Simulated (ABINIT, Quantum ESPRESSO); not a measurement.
This is a calculation of TiSe for Quantum ESPRESSO 7.5. The cell comes from a database or a generator and needn't be the stable form of this composition.

pw.in

```
&CONTROL
  calculation = 'scf'
  prefix = 'pwscf'
  outdir = './tmp'
  pseudo_dir = './pseudo'
  tprnfor = .true.
  tstress = .true.
  disk_io = 'nowf'
/
&SYSTEM
  ibrav = 0
  nat = 2
  ntyp = 2
  ecutwfc = 55
  ecutrho = 440
  nbnd = 15
  occupations = 'smearing'
  smearing = 'fd'
  degauss = 0.00367493
/
&ELECTRONS
  conv_thr = 4d-10
  electron_maxstep = 120
  mixing_beta = 0.5
/
ATOMIC_SPECIES
Ti    47.8670 ti_pbe_v1.4.uspp.F.UPF
Se    78.9710 Se_pbe_v1.uspp.F.UPF
CELL_PARAMETERS angstrom
   0.0000000000    3.1030036500    3.1030036500
   3.1030036500    0.0000000000    3.1030036500
   3.1030036500    3.1030036500    0.0000000000
ATOMIC_POSITIONS crystal
Ti     0.0000000000    0.0000000000    0.0000000000
Se     0.2500000000    0.2500000000    0.2500000000
K_POINTS automatic
8 8 8 0 0 0
```

Potentials or basis: SSSP 1.3 efficiency PBE.

The run is started by

```sh
$ OMP_NUM_THREADS=1 pw.x -in pw.in > pw.out
```

Q: Set up the same calculation for ABINIT 10.8.3 (patched build). Potentials or basis there: JTH PAW PBE v2.0, cutoff 408 eV.

A: As run (cutoffs and basis follow the program's own potentials, and thresholds, step limits or extra output files can differ):

Contents of run.abi:

```
pp_dirpath "./"
pseudos "Ti.GGA_PBE-JTH.xml, Se.GGA_PBE-JTH.xml"

structure "poscar:POSCAR"
natom 2

ecut 15.0
pawecutdg 30.0
pawxcdev 0

kptopt 1
ngkpt 8 8 8
nshiftk 1
shiftk 0.0 0.0 0.0

ixc 11

nband 13
occopt 3
tsmear 0.00183747

nstep 100
tolvrs 1.0e-9

iomode 3
prtwf 0
prteig 0
prtebands 0
prtden 1
prtvha 1
prtvclmb 1
prtpot 1
```

POSCAR

```
TiSe
1.0
    0.0000000000      3.1030036500      3.1030036500
    3.1030036500      0.0000000000      3.1030036500
    3.1030036500      3.1030036500      0.0000000000
Ti Se
1 1
Direct
    0.0000000000      0.0000000000      0.0000000000  Ti
    0.2500000000      0.2500000000      0.2500000000  Se
```

Potentials or basis: JTH PAW PBE v2.0.

The run is started by

```bash
$ abinit run.abi > log 2>&1
```

Both were run:

|  | Quantum ESPRESSO | ABINIT |
| --- | --- | --- |
| Pressure | -9.9 GPa | -9.8 GPa |

Pressure is positive in compression.

Wall-clock times with 2 atoms in the input: PBE single point in Quantum ESPRESSO, 37 s on one thread of Arm Neoverse V1. The hosts were shared with other jobs, which can slow a run.
